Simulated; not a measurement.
A starting guess for TeMo:

```xyz
4
Lattice="4.8932 0.0000 0.0000 0.0000 3.2388 0.0000 0.0000 0.0000 4.9948" Properties=species:S:1:pos:R:3 pbc="T T T"
Mo     1.2233     0.0000     4.0558
Mo     3.6699     0.0000     0.9390
Te     1.2233     1.6194     1.5634
Te     3.6699     1.6194     3.4315
```

Task: What pressure and largest force component does plane-wave PAW r²SCAN find here?

Result: -6.4 GPa and 2.25 eV/Å.

Task: Cell and atoms are relaxed under the start's symmetry. What changes?

Result: The volume shrinks by 7.4 % and the energy changes by -279 meV/atom; space group P4/mmm (from Pmma), very close to the cubic CsCl type (Pm-3m). Structure at the end of this first relaxation, on a coarse k-mesh:
```xyz
4
Lattice="4.6987 0.0000 0.0000 0.0000 3.3196 0.0000 0.0000 0.0000 4.6987" Properties=species:S:1:pos:R:3 pbc="T T T"
Mo     1.1747     0.0000     3.5240
Mo     3.5240     0.0000     1.1746
Te     1.1747     1.6598     1.1747
Te     3.5240     1.6598     3.5240
```

The start of the workflow was typed in or built on a structure type; neither database checked (COD, Materials Project) lists it. Its standing as an ambient phase is unchecked. The cell was relaxed with r²SCAN under the symmetry of its start; whether a distortion lowers the energy is not shown. The run is not spin-polarised. Its formation energy is positive at this level, so the cell may be metastable or incomplete. Spin–orbit coupling is left out wherever it is not named.

Potentials: the earlier of the program's two PAW sets. The files were generated under PBE; for other functionals the program regenerates the frozen cores, and for LDA and PBEsol the local potential too.
